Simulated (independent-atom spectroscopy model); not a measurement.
X-ray reflectivity of ZrO₂ / CeO₂ / V / Cu / GaAs

Model calculation of the specular X-ray reflectivity by Parratt recursion with Névot-Croce roughness and Henke factors; no beam divergence or background; θ is the grazing angle of incidence, not 2θ. Photon energy 6930.3 eV; layers from the top.

```
layer  density (g/cm³)  thickness (nm)  roughness of its top (nm)
 ZrO₂             5.26            2.23                       0.13
 CeO₂             6.95            3.59                       0.21
    V             5.33            36.6                       0.55
   Cu             8.47            2.84                       0.92
 GaAs             5.32       substrate                       0.44
```

(θ (°), log₁₀ R): (0.080, -0.02), (0.110, -0.03), (0.140, -0.03), (0.170, -0.04), (0.200, -0.06), (0.230, -0.07), (0.260, -0.09), (0.290, -0.11), (0.320, -0.16), (0.350, -0.25), (0.380, -0.45), (0.410, -0.70), (0.440, -0.82), (0.470, -1.00), (0.500, -1.21), (0.530, -1.12), (0.560, -1.46), (0.590, -1.58), (0.620, -1.40), (0.650, -1.74), (0.680, -2.08), (0.710, -1.72), (0.740, -1.89), (0.770, -2.62), (0.800, -2.20), (0.830, -2.07), (0.860, -2.62), (0.890, -3.02), (0.920, -2.40), (0.950, -2.58), (0.980, -3.86), (1.010, -2.92), (1.040, -2.70), (1.070, -3.27), (1.100, -3.76), (1.130, -2.93), (1.160, -3.04), (1.190, -4.14), (1.220, -3.36), (1.250, -3.05), (1.280, -3.42), (1.310, -4.08), (1.340, -3.31), (1.370, -3.26), (1.400, -3.80), (1.430, -3.85), (1.460, -3.41), (1.490, -3.55), (1.520, -4.15), (1.550, -3.81)

The reflectivity stays below one half from 0.38° on. Away from its ends the grid shows 11 minima deeper than 0.02 in log₁₀ R, and log₁₀ R is -3.8 at 1.55°. Above the critical angle this step would barely resolve the fastest fringes.
